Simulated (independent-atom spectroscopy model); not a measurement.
Calculated: specular X-ray reflectivity by Parratt recursion with Névot-Croce roughness and Henke factors; no beam divergence or background; θ is the grazing angle of incidence, not 2θ. Photon energy 10000 eV (λ = 1.2398 Å).

Q: A film of In lies on GaAs (density 5.32 g/cm³, roughness 0.89 nm). What thickness, density and surface roughness give this curve?

```tsv
θ (°)	log₁₀ R
0.08	-0.02
0.11	-0.03
0.14	-0.03
0.17	-0.04
0.2	-0.06
0.23	-0.08
0.26	-0.12
0.29	-0.29
0.32	-0.91
0.35	-0.98
0.38	-1.55
0.41	-1.46
0.44	-1.65
0.47	-2.09
0.5	-1.96
0.53	-2.03
0.56	-2.42
0.59	-2.47
0.62	-2.37
0.65	-2.58
0.68	-2.88
0.71	-2.78
0.74	-2.77
0.77	-3.02
0.8	-3.20
0.83	-3.09
0.86	-3.14
0.89	-3.38
0.92	-3.48
0.95	-3.39
0.98	-3.47
1.01	-3.68
1.04	-3.74
1.07	-3.68
1.1	-3.77
1.13	-3.95
1.16	-4.00
1.19	-3.96
1.22	-4.05
1.25	-4.20
1.28	-4.24
1.31	-4.23
1.34	-4.31
1.37	-4.44
1.4	-4.49
1.43	-4.49
1.46	-4.57
1.49	-4.68
1.52	-4.73
1.55	-4.75
1.58	-4.82
1.61	-4.92
1.64	-4.97
1.67	-5.00
1.7	-5.07
1.73	-5.15
1.76	-5.21
1.79	-5.25
1.82	-5.31
1.85	-5.39
```

A: The curve was made with thickness 29 nm, density 7.24 g/cm³ and roughness 0.46 nm. In a fit the fringe spacing fixes the thickness, the fringe contrast, and the critical angle where the film's is the higher one, the density, and the decay at high angle the roughness. Three successive clear minima on this grid, from 0.92° to 1.16°, give λ/(2Δsin θ) ≈ 30 nm without a refraction correction.
